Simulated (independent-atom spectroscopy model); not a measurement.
Microprobe k-ratios of In₃GaN₄

Material: In₃GaN₄, density 6.546 g/cm³ (from a DFT-relaxed cell). Simulated microprobe data: single-scattering Monte Carlo (8000 tracks, Dirac elastic cross sections, Joy-Luo stopping), k-ratios against notional pure-element standards, absorption on the way out, no fluorescence or Coster-Kronig feeding. H to Be give no line. Absorption of lines under 1 keV comes from tables that are poor there, so their k-ratios are uncertain by tens of per cent; lines near an edge of the matrix are ill-defined too.

Input settings:

```yaml
task: "epma"
elements: ["In", "Ga", "N"]
counts: [3, 1, 4]
density: 6.546   # g/cm^3
beam_energy: 15.0   # keV
take_off_angle: 40   # deg
```

Beam 15 keV at normal incidence, take-off angle 40°.

```tsv
line	mass share (%)	k-ratio	k / mass fraction	escaping fraction	mean depth (nm)
In Lα	73.3	0.683	0.93	0.90	240
Ga Lα	14.8	0.0715	0.48	0.34	280
N Kα	11.9	0.0956	0.80	0.35	290
```

Run: 0.74 s of CPU time on 1 thread of Intel(R) Xeon(R) Processor @ 2.60GHz (shared host), peak memory 0.87 GiB. The time includes the standards where they had not yet been cached.
